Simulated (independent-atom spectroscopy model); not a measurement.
# X-ray reflectivity of ZrO₂ / VO₂ / CeO₂ / Co / GaN

Calculated: specular X-ray reflectivity by Parratt recursion with Névot-Croce roughness and Henke factors; no beam divergence or background; θ is the grazing angle of incidence, not 2θ. Photon energy 8047.8 eV; layers from the top.

| layer | density (g/cm³) | thickness (nm) | roughness of its top (nm) |
| --- | --- | --- | --- |
| ZrO₂ | 5.21 | 18.6 | 0.54 |
| VO₂ | 3.99 | 40.8 | 0.52 |
| CeO₂ | 6.28 | 5.2 | 0.53 |
| Co | 8.21 | 24.7 | 0.25 |
| GaN | 6.15 | substrate | 0.96 |

```
θ (°)  log₁₀ R
 0.06    -0.01
 0.07    -0.01
 0.08    -0.01
 0.09    -0.01
  0.1    -0.01
 0.11    -0.01
 0.12    -0.02
 0.13    -0.02
 0.14    -0.02
 0.15    -0.02
 0.16    -0.02
 0.17    -0.02
 0.18    -0.03
 0.19    -0.03
  0.2    -0.03
 0.21    -0.03
 0.22    -0.04
 0.23    -0.04
 0.24    -0.04
 0.25    -0.05
 0.26    -0.06
 0.27    -0.06
 0.28    -0.08
 0.29    -0.12
  0.3    -0.14
 0.31    -0.22
 0.32    -0.38
 0.33    -0.30
 0.34    -0.41
 0.35    -0.99
 0.36    -0.90
 0.37    -0.71
 0.38    -1.07
 0.39    -2.44
  0.4    -1.35
 0.41    -1.18
 0.42    -1.32
 0.43    -1.64
 0.44    -1.73
 0.45    -1.41
 0.46    -1.31
 0.47    -1.45
 0.48    -1.67
 0.49    -1.70
  0.5    -1.70
 0.51    -1.84
 0.52    -1.96
 0.53    -1.98
 0.54    -2.08
 0.55    -2.26
```

The reflectivity stays below one half from 0.34° on. Away from its ends the grid shows 4 minima deeper than 0.02 in log₁₀ R, and log₁₀ R is -2.3 at 0.55°.
